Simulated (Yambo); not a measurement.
Rb$_{2}$O (space group R-3m, No. 166); a = b = c = 4.7472 Å, α = β = γ = 59.41°. With the G0W0 scissor the direct gap on the mesh is 3.47 eV. Axes are Cartesian, with cell vectors (Å) (2.35, 1.36, 3.89), (-2.35, 1.36, 3.89), (0.00, -2.72, 3.89).

Question: Does this run resolve the lowest exciton, and if so, what are its energy and binding? (Yambo, PBEsol bands; 6×6×6 mesh, 3 valence and 9 conduction bands, static screening with 47 bands and a 4 Ry block, scissor 1.25 eV, Tamm-Dancoff.)

Answer: No. The lowest state covers only about 2 of the 216 k points, so the mesh doesn't resolve it: its energy and its distance from the direct gap are mesh artefacts. An extended exciton needs a far denser mesh. The scissor comes from a G0W0 run whose convergence isn't established. 

Geometry relaxed with PBEsol.

The structure is a Materials Project entry; no match was found in the copy of COD used, and its stability was not checked.
